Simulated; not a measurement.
Mg2Si (fluorite or antifluorite type, Fm-3m) under volume change, plane-wave PAW PBEsol, scaled uniformly.

```
V (Å³/atom)  E − E(relaxed) (meV/atom)  P (GPa)  gap on the k-mesh (eV)
-----------  -------------------------  -------  ----------------------
19.197                             ___      ___                     ___
19.829                             ___      ___                     ___
20.462                             3.5     1.81                    0.08
21.095                             0.0     0.00                    0.11
21.728                             3.2    -1.56                    0.15
22.361                            12.1    -2.91                    0.18
22.994                            25.9    -4.06                    0.21
```

Question: What belongs in the gaps?

Answer: 
- 19.829, E − E(relaxed) (meV/atom): 14.7
- 19.829, P (GPa): 3.92
- 19.829, gap on the k-mesh (eV): 0.03
- 19.197, E − E(relaxed) (meV/atom): 34.9
- 19.197, P (GPa): 6.38
- 19.197, gap on the k-mesh (eV): 0.00

Question: What does a third-order Birch–Murnaghan fit give for V₀, B₀ and B′?

Answer: V₀ = 21.09 Å³/atom, B₀ = 56.0 GPa, B′ = 4.0.

Symmetry was held in the PBEsol relaxation.

Potentials: the later of the program's two PAW sets.
